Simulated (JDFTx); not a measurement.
SnPt(0001) slab cut from bulk SnPt (space group P6_3/mmc, indices of the conventional cell, lattice of the Materials Project entry mp-19856, not re-optimised): 7 atoms in 7 planes, a 1x1 cell of 14.87 Å² (|a| = 4.144, |b| = 4.144 Å), 8.2 Å between the outermost planes, Pt outermost, slab composition Sn3Pt4, cell height 24.2 Å, 6×6×1 k mesh, Fermi smearing 0.01 Ha, no spin polarisation. Whether this polymorph is the ambient one wasn't checked.

Computed with JDFTx (a modified build): PBE, GBRV ultrasoft potentials, plane waves to 20/100 Ha. Vacuum. The outer atoms relax from bulk positions, keeping the cell's symmetry; the lattice is not PBE's own optimum in this code, and that strain can shift the moves by a few hundredths of an ångström. Input:

```
lattice \
  7.8311574358 -3.9155787084 0.0000000000 \
  0.0000000000 6.7819812646 0.0000000000 \
  0.0000000000 0.0000000000 45.7313722159
coords-type Lattice
ion Pt 0.0000000000 0.0000000000 -0.1696977270 1
ion Pt 0.0000000000 0.0000000000 -0.0565659090 0
ion Pt 0.0000000000 0.0000000000 0.0565659090 0
ion Pt 0.0000000000 0.0000000000 0.1696977270 1
ion Sn 0.3333333330 0.6666666670 -0.1131318180 0
ion Sn 0.6666666670 0.3333333330 0.0000000000 0
ion Sn 0.3333333330 0.6666666670 0.1131318180 0
ion-species pseudo/pt_pbe_v1.4.upf
ion-species pseudo/sn_pbe_v1.4.upf
elec-cutoff 20 100
elec-ex-corr gga-PBE
coulomb-interaction Slab 001
coulomb-truncation-embed 0 0 0
kpoint-folding 6 6 1
elec-smearing Fermi 0.01
lcao-params 10
elec-n-bands 68
electronic-scf nIterations 100 energyDiffThreshold 1e-07
ionic-minimize nIterations 10 energyDiffThreshold 1e-5 knormThreshold 4e-4
dump-name vac.$VAR
dump End State Ecomponents EigStats BandEigs Forces ElecDensity IonicPositions Fillings Kpoints Dtot
```

**Question.** How far do the free atoms of the upper face move along the normal, and how much energy is released?

**Answer.** Pt (atom 4) -0.08 Å (positive: outward). The free energy falls by 0.064 eV per cell, 34 mJ/m².
